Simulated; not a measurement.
According to DFT-r²SCAN with PAW potentials, Ta₂GeB₂ in the hexagonal phase (P-6m2; Ta on 2h, Ge on 1a, B on 1b, B on 1f) relaxes to a = 3.174 Å, c = 6.994 Å. Ge has 6 nearest neighbours from 2.67 Å (trigonal prismatic). Its formation energy from the elements is -0.58 eV/atom, with no fitted shifts.

Electronic character: metallic (no gap). Gap from r²SCAN with spin–orbit coupling: none (metallic).

The bulk modulus is 240 GPa. Bader charges are Ta +1.28, Ge -0.89, B -0.85 to -0.83 e.

The start of the workflow was typed in or built on a structure type; neither database checked (COD, Materials Project) lists it. Whether it is the stable phase at ambient conditions was not checked. The cell was relaxed with r²SCAN under the symmetry of its start; its stability against distortions is not shown here. The run is not spin-polarised. The references are the lowest solids computed at this level, not always the standard phases. Scalar-relativistic: spin–orbit coupling is off unless named, which matters more the heavier the elements.

Potentials: the earlier of the program's two PAW sets. The files were generated under PBE; for other functionals the program regenerates the frozen cores, and for LDA and PBEsol the local potential too.
